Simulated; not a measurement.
A run. Input:

Input:
```yaml
crystal:
  lattice:
    - [2.1022882522, 1.2137566883, 6.8026742433]
    - [-2.1022882522, 1.2137566883, 6.8026742433]
    - [0.0, -2.4275133766, 6.8026742433]
  atoms:
    - { symbol: In, position: [0.5, 0.5, 0.5] }
    - { symbol: Ag, position: [0.0, 0.0, 0.0] }
    - { symbol: Te, position: [0.254294025, 0.254294025, 0.254294025] }
    - { symbol: Te, position: [0.745705975, 0.745705975, 0.745705975] }
kpoints:
  mp_grid: { grid: [11, 11, 11] }
  band_path:
    path:
      - [[0.0, 0.0, 0.0], [0.5, 0.5, 0.5], [0.8121100455, 0.1878899545, 0.5]]  # Γ-T-H_2
      - [[0.5, -0.1878899545, 0.1878899545], [0.5, 0.0, 0.0], [0.0, 0.0, 0.0], [0.3439449772, -0.3439449772, 0.0]]  # H_0-L-Γ-S_0
      - [[0.6560550228, 0.0, 0.3439449772], [0.5, 0.0, 0.5], [0.0, 0.0, 0.0]]  # S_2-F-Γ
    npoints: 16
basis: { xc_grid: 2 }
hamiltonian:
  xc: pbesol
  pseudopotentials: { kind: paw }
scf:
  n_extra_bands: 8
  convergence: { dr2_threshold: 0.0000000001 }
  occupations: { method: gaussian, width: 0.05 }
checkpoint: { write: metal.run }
output:
  forces: true
  stress: true
  eigenvalues: true
  cutoff_correction: 700 eV
  dos:
    e_range: [-15.0, 12.0]
    de: 0.05
    nscf_kmesh: { grid: [17, 17, 17] }
    projected: { site_lists: { cell: [Ag, In, Te] } }
```

Output (shortened):

```
basis.fft_grid_basis auto: the FFT boxes are laid along the combinations [[1, 0, -1], [0, 1, -1], [0, 0, 1]] of the cell's own vectors, 4.205, 4.205 and 7.223 …
Pseudopotential: In, paw, valence charge 13
Pseudopotential: Ag, paw, valence charge 19
Pseudopotential: Te, paw, valence charge 16
Functional definition: PBEsol
Crystal: 4 atoms, lattice volume = 104.149 Å³
Basis set: ecut = 420 eV, 1973 PW (Γ), FFT grids on a1−a3, a2−a3, a3, exchange–correlation on 60×60×100 points (8 copies of the dense FFT grid, shifted against one another)
Bands: 40, of which v1, the nominal top of the filled ones, is band 32 counted from 1 (31 counted from 0)
Symmetry: 12 space group operations
Space group: R-3m (ITA 166), of the structure as read, at distance tolerance 4.7e-5 Å
k-points: 146 of 1331
SCF iter   1: F=—  HF=-26851.375635 eV  |F-HF|=—  |Δ(HF+E_count)|=         —  Δρ=5.96e-3  dr2=4.04e-2  ethr=1.77e-3  ⟨swp⟩=7.1  Hψ=24172  notcnv=0  defer=112
preconditioner: auto → Kerker (q_TF=auto, 2.516 Å⁻¹)
SCF iter   2: F=—  HF=-26851.365586 eV  |F-HF|=—  |Δ(HF+E_count)|=   1.00e-2  Δρ=2.12e-3  dr2=5.96e-3  ethr=6.31e-5  ⟨swp⟩=2.0  Hψ=9329  notcnv=0  defer=343
SCF iter   3: F=—  HF=-26851.364384 eV  |F-HF|=—  |Δ(HF+E_count)|=   1.20e-3  Δρ=8.99e-4  dr2=1.32e-3  ethr=9.31e-6  ⟨swp⟩=2.6  Hψ=7818  notcnv=0  defer=343
SCF iter   4: F=—  HF=-26851.364221 eV  |F-HF|=—  |Δ(HF+E_count)|=   1.62e-4  Δρ=2.59e-4  dr2=1.02e-4  ethr=2.07e-6  ⟨swp⟩=2.0  Hψ=6732  notcnv=0  defer=343
SCF iter   5: F=—  HF=-26851.364235 eV  |F-HF|=—  |Δ(HF+E_count)|=   1.37e-5  Δρ=9.03e-5  dr2=1.13e-5  ethr=1.59e-7  ⟨swp⟩=2.0  Hψ=7396  notcnv=0  defer=343
SCF iter   6: F=—  HF=-26851.364243 eV  |F-HF|=—  |Δ(HF+E_count)|=   7.69e-6  Δρ=2.38e-5  dr2=9.40e-7  ethr=1.76e-8  ⟨swp⟩=2.4  Hψ=8671  notcnv=0  defer=343
SCF iter   7: F=—  HF=-26851.364233 eV  |F-HF|=—  |Δ(HF+E_count)|=   9.45e-6  Δρ=8.33e-6  dr2=7.20e-8  ethr=1.47e-9  ⟨swp⟩=2.9  Hψ=9471  notcnv=0  defer=343
SCF iter   8: F=—  HF=-26851.364233 eV  |F-HF|=—  |Δ(HF+E_count)|=   7.06e-9  Δρ=1.97e-6  dr2=3.52e-9  ethr=1.13e-10  ⟨swp⟩=2.8  Hψ=10106  notcnv=0  defer=343
SCF iter  11: F=-26851.364233 eV  HF=-26851.364233 eV  |F-HF|=1.46e-11  |Δ(HF+E_count)|=  1.46e-11  Δρ=5.83e-8  dr2=1.12e-11  ethr=1.00e-12  ⟨swp⟩=10.0  Hψ=25143  notcnv=0
SCF 1 converged in 11 iterations: F = -26851.364233 eV  dr2 = 1.12e-11
NSCF: frozen V_eff on 115 k-points
NSCF: frozen V_eff on 489 k-points
SCF converged after 11 iterations
Free energy (F): -26851.364233 eV
Harris-Foulkes:  -26851.364233 eV  (|F-HF|=1.46e-11)
Internal energy: -26851.360502 eV  (E = F + TS)
E sigma→0 (E₀):  -26851.362367 eV
Entropy (-TS):   -0.003731 eV (-0.933 meV/atom)
Estimated correction to a cutoff of 700 eV: -0.005229 eV
Fermi energy:    10.967015 eV
--- Per-component energies (eV) ---
  E_band       = -810.013704
  E_kinetic    = 1132.841942
  E_local      = -6313.800573  (includes V_loc(G=0)·N_el)
  E_nonlocal   = -163.341585
  E_hartree    = 3276.516589
  E_xc         = -644.133785
  E_vxc        = -542.898411  (∫ρ·V_xc dr)
  E_paw        = -17088.953769  (= ΣΔE_a)
  E_vpaw       = -1475.848226  (= ΣTr[D̂ρ^β])
  E_aug_tail   = -0.000075  (compensation charges beyond the density's cutoff)
  E_ewald      = -7051.797518
  E_core_change = 1.308272  (= ΣΔE_core)
  E_smearing   = -0.003731  (= −TS)
  E_closure    = 0.000000  (closes the sum)
  Σ components = -26851.364233   (vs F -26851.364233, Δ=0.00e0)
  [band-id]    e_kinetic+e_local+e_nonlocal+2·e_hartree+e_vxc+e_vpaw+e_augmentation_tail = -810.013751   (vs E_band -810.013704, Δ=-4.71e-5)
--- Forces (eV/Å), atoms counted from 1 ---
  atom   1  In     0.00000000     0.00000000     0.00000000
  atom   2  Ag     0.00000000     0.00000000     0.00000000
  atom   3  Te     0.00000000     0.00000000     0.00070538
  atom   4  Te     0.00000000     0.00000000    -0.00070538
  max |Σ_I F_I| component: 2.17e-19 eV/Å
--- Stress (GPa, compression-positive) ---
        0.002329       0.000000       0.000000
        0.000000       0.002329       0.000000
        0.000000       0.000000      -0.001176
  P = ⅓ Tr σ = 0.0012 GPa (0.012 kbar)
--- Band table (eV; the first three rows and the last of 146) ---
  k-point 0: bands = ["-80.6954", "-44.2096", "-44.2096", "-44.2092", "-25.6243", "-25.6243", "-25.6232", "-25.6232", "-25.6199", "-25.6192", "-25.6175", "-25.6175", "-25.6159", "-25.6159", "-3.4784", "-3.4784", "-3.4314", "-3.4131", "-3.4131", "-1.4507", …
  k-point 1: bands = ["-80.6954", "-44.2096", "-44.2096", "-44.2092", "-25.6243", "-25.6243", "-25.6233", "-25.6232", "-25.6198", "-25.6191", "-25.6175", "-25.6174", "-25.6159", "-25.6158", "-3.4884", "-3.4763", "-3.4291", "-3.4151", "-3.4120", "-1.3794", …
  k-point 2: bands = ["-80.6954", "-44.2098", "-44.2096", "-44.2092", "-25.6241", "-25.6241", "-25.6236", "-25.6231", "-25.6196", "-25.6190", "-25.6173", "-25.6169", "-25.6160", "-25.6156", "-3.5160", "-3.4715", "-3.4255", "-3.4168", "-3.4080", "-1.1712", …
  k-point 145: bands = ["-80.6954", "-44.2096", "-44.2096", "-44.2092", "-25.6240", "-25.6239", "-25.6235", "-25.6234", "-25.6195", "-25.6195", "-25.6171", "-25.6170", "-25.6163", "-25.6162", "-3.4889", "-3.4761", "-3.4282", "-3.4152", "-3.4119", "-0.8766", …
```

Cost: very roughly 2.8 core-minutes on shared cores.

The first step of the workflow began from a Materials Project structure, measured or hypothetical; the Crystallography Open Database copy checked does not list it. COD files the formula under space group No. 122, so this cell is another polymorph or a model. With In and Ag taken as one species the cell is close to the higher symmetry Fm-3m, so it may be an ordered model of a mixed-site phase. Whether it is the stable phase at ambient conditions was not checked. The PBEsol relaxation kept the symmetry of its start; its stability against distortions is not shown here. The run is not spin-polarised. Spin–orbit coupling is left out wherever it is not named.

Potentials: the later of the program's two PAW sets.

The program is a plane-wave DFT code.
